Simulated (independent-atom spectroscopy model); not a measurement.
X-ray reflectivity of SiC / C / In₂O₃ / TiSi₂ / MgO

Simulated: specular X-ray reflectivity by Parratt recursion with Névot-Croce roughness and Henke factors; no beam divergence or background; θ is the grazing angle of incidence, not 2θ. Photon energy 17479.3 eV; layers from the top.

| layer | density (g/cm³) | thickness (nm) | roughness of its top (nm) |
| --- | --- | --- | --- |
| SiC | 3.08 | 13.3 | 0.73 |
| C | 2.15 | 41.8 | 0.8 |
| In₂O₃ | 6.13 | 14.3 | 0.13 |
| TiSi₂ | 3.57 | 2.75 | 0.51 |
| MgO | 3.58 | substrate | 0.26 |

```csv
θ (°),log₁₀ R
0.06,0.00
0.07,0.00
0.08,0.00
0.09,0.00
0.1,-0.01
0.11,-0.01
0.12,-0.13
0.13,-0.03
0.14,-0.21
0.15,-0.18
0.16,-0.32
0.17,-0.81
0.18,-0.76
0.19,-1.62
0.2,-1.78
0.21,-1.82
0.22,-1.93
0.23,-3.33
0.24,-1.60
0.25,-1.56
0.26,-2.58
0.27,-1.88
0.28,-1.79
0.29,-2.67
0.3,-2.73
0.31,-2.53
0.32,-3.05
0.33,-4.40
0.34,-3.06
0.35,-2.55
0.36,-2.93
0.37,-3.03
0.38,-2.43
0.39,-2.64
0.4,-3.60
0.41,-2.81
0.42,-2.82
0.43,-3.69
0.44,-4.10
0.45,-3.55
```

The reflectivity stays below one half from 0.16° on. Away from its ends the grid shows 10 minima deeper than 0.02 in log₁₀ R, and log₁₀ R is -3.5 at 0.45°. Above the critical angle this step would barely resolve the fastest fringes.
